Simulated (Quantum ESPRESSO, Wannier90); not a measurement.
SiO2 (Cc), plane waves to Wannier functions

Structure: Materials Project mp-555235, symmetrised, not relaxed again. COD (Crystallography Open Database) has the formula in 34 space groups, this one among them (matched by group alone). Level: PBEsol, no spin polarisation, no spin-orbit coupling; pw.x of Quantum ESPRESSO at 68 Ry with PseudoDojo potentials, 4×4×4 k-points, Wannier90. Density: 8×8×4 mesh, cold smearing 0.01 Ry.

```
begin unit_cell_cart
ang
    2.5223950000   -4.3335200000    0.0000000000
    2.5223950000    4.3335200000    0.0000000000
   -0.2390160000    0.0000000000    8.3166160000
end unit_cell_cart
mp_grid = 4 4 4
```

### Question
Which shells of neighbouring k-points and which b-vectors and weights does Wannier90 pick for this cell and mesh?

### Answer
```
 *---------------------------------- K-MESH ----------------------------------*
 +----------------------------------------------------------------------------+
 |                    Distance to Nearest-Neighbour Shells                    |
 |                    ------------------------------------                    |
 |          Shell             Distance (Ang^-1)          Multiplicity         |
 |          -----             -----------------          ------------         |
 |             1                   0.188874                      2            |
 |             2                   0.360387                      4            |
 |             3                   0.362476                      2            |
 |             4                   0.377749                      2            |
 |             5                   0.402706                      4            |
 |             6                   0.408733                      4            |
 |             7                   0.411014                      4            |
 |             8                   0.515570                      4            |
       ... (lines left out)
 +----------------------------------------------------------------------------+
 | The b-vectors are chosen automatically                                     |
 | The following shells are used:                       1,  2,  3,  5         |
 +----------------------------------------------------------------------------+
 |                        Shell   # Nearest-Neighbours                        |
 |                        -----   --------------------                        |
 |                          1               2                                 |
 |                          2               4                                 |
 |                          3               2                                 |
 |                          4               4                                 |
 +----------------------------------------------------------------------------+
 | Completeness relation is fully satisfied [Eq. (B1), PRB 56, 12847 (1997)]  |
 +----------------------------------------------------------------------------+
 |                  b_k Vectors (Ang^-1) and Weights (Ang^2)                  |
 |                  ----------------------------------------                  |
 |            No.         b_k(x)      b_k(y)      b_k(z)        w_b           |
 |            ---        --------------------------------     --------        |
 |             1         0.000000    0.000000    0.188874    13.783216        |
 |             2         0.000000    0.000000   -0.188874    13.783216        |
 |             3         0.311370    0.181238    0.008949     2.456443        |
 |             4         0.311370   -0.181238    0.008949     2.456443        |
 |             5        -0.311370   -0.181238   -0.008949     2.456443        |
 |             6        -0.311370    0.181238   -0.008949     2.456443        |
 |             7         0.000000   -0.362476    0.000000     2.516194        |
 |             8         0.000000    0.362476    0.000000     2.516194        |
 |             9         0.311370    0.181238   -0.179926     0.122172        |
 |            10         0.311370   -0.181238   -0.179926     0.122172        |
 |            11        -0.311370   -0.181238    0.179926     0.122172        |
 |            12        -0.311370    0.181238    0.179926     0.122172        |
```
